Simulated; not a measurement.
Al2Au (fluorite or antifluorite type), relaxed and computed with several functionals (plane waves, PAW). Much of their spread follows the volume that each gives.

```
functional  V (Å³/atom)  B₀ by P(V) fit (GPa)
----------  -----------  --------------------
PBEsol            18.03                   115
PBE               18.55                   104
LDA               17.61                     ?
r²SCAN            18.09                   118
```

### Question
Fit a straight line to ln B₀ against ln V and predict the withheld value.

### Answer
Least squares on the 3 shown rows: ln B₀ = -4.10 × ln V + (16.621), with a scatter of 2 %. For LDA this gives 129. The run itself gave 121, further off than the scatter. That scatter doesn't bound the error here: LDA's volume lies below all the fitted ones, and three rows from different functionals fix the slope only loosely.

All cells were relaxed under the symmetry of their starts (and spin orders); stability against distortions was not tested throughout. Spin–orbit coupling is left out wherever it is not named.

Potentials: the later of the program's two PAW sets.

The program is a plane-wave DFT code.
